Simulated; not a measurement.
**Competing defect configurations in α-quartz SiO2, charge +1**

Calculated with an electronic-structure code (density functional theory, PAW, plane waves); no spin–orbit coupling unless a column names it. Supercell Si22NaO48, charge +1, a = 9.902 Å, b = 9.902 Å, c = 10.886 Å, α = 90.00°, β = 90.00°, γ = 120.00°, the single k point (¼, ¼, ¼) without its symmetry partners. All starts hold the same atoms, so total energies compare directly. Each was relaxed with PBEsol in a fixed cell; other functionals are single points on PBEsol atoms.

Starts (places in fractions of the cell):
- start 1: Na started on a Si site and a Si vacancy, 4.40 Å apart on the ideal sites at (0.265, 0.265, 0.500; 0.235, 0.000, 0.167)
- start 2: Na started on a Si site and a Si vacancy, 4.43 Å apart on the ideal sites at (0.265, 0.265, 0.500; 0.735, 0.500, 0.667)
- start 3: Na started on a Si site and a Si vacancy, 3.08 Å apart on the ideal sites at (0.265, 0.265, 0.500; 0.235, 0.000, 0.667)
- start 4: Na started on a Si site and a Si vacancy, 7.36 Å apart on the ideal sites at (0.265, 0.265, 0.500; 0.265, 0.765, 0.000)

**Question.** Which start is likely to end lowest, and by about how much?

**Answer.** PBEsol: start 3, by 5.52 eV over the next; r²SCAN: start 3, by 5.14 eV over the next; HSE06: start 3, by 5.70 eV over the next.

| start | PBEsol energy above the lowest (eV) | r²SCAN energy above the lowest (eV) | HSE06 energy above the lowest (eV) | moment (μB; PBEsol, HSE06) | nearest atoms at the end (Å) |
| --- | --- | --- | --- | --- | --- |
| start 1 | 5.52 | 5.14 | 5.70 | 2.0 (absolute 6.2); 2.0 (absolute 6.2) | O 2.20, O 2.23, O 2.23, O 2.30 |
| start 2 | 5.53 | 5.55 | 6.00 | 6.0; 6.0 | O 2.16, O 2.21, O 2.21, O 2.38 |
| start 3 | 0.00 | 0.00 | 0.00 | 2.0; 2.0 | O 2.19, O 2.36, O 2.40, O 2.59 |
| start 4 | 6.97 | 6.58 | 7.34 | 8.0; 4.0 (absolute 8.3) | O 2.21, O 2.26, O 2.32, O 2.45 |

The functionals agree on the lowest. By HSE06 the Boltzmann weight of the second against the lowest is about 2e-29 at 1000 K, before site counts and vibrations. In start 1, start 2, start 3, start 4 an atom moved over 1.2 Å, so the end is another structure than the start's name says. The ends differ in spin, and semilocal functionals are unreliable for the order of spin states. In start 4 a level is partly filled, and a lower state may exist.

Nearest atoms count from the first placed atom, else from the first vacant site. Each end is a point of small forces, not tested as a minimum, and a lower structure may exist that no start reached.

Wall times with 71 atoms in the input: r2SCAN single point (4 runs), 5.3 to 7 s each; HSE06 single point (4 runs), 26 to 31 s each; PBEsol relaxation (4 runs), 28 to 44 s each. They ran on one NVIDIA GB200 GPU, with 8 threads of Arm Neoverse V2. Launch command: `dft run in.yaml --threads 8 --pin off --max-ram 118750MiB --runs-dir r --events-out ev --progress --plain --backend cuda --devices 0, --max-vram 170GiB`. The times give a sense of scale, and aren't a controlled comparison. The hosts were shared, and the program was a development build.
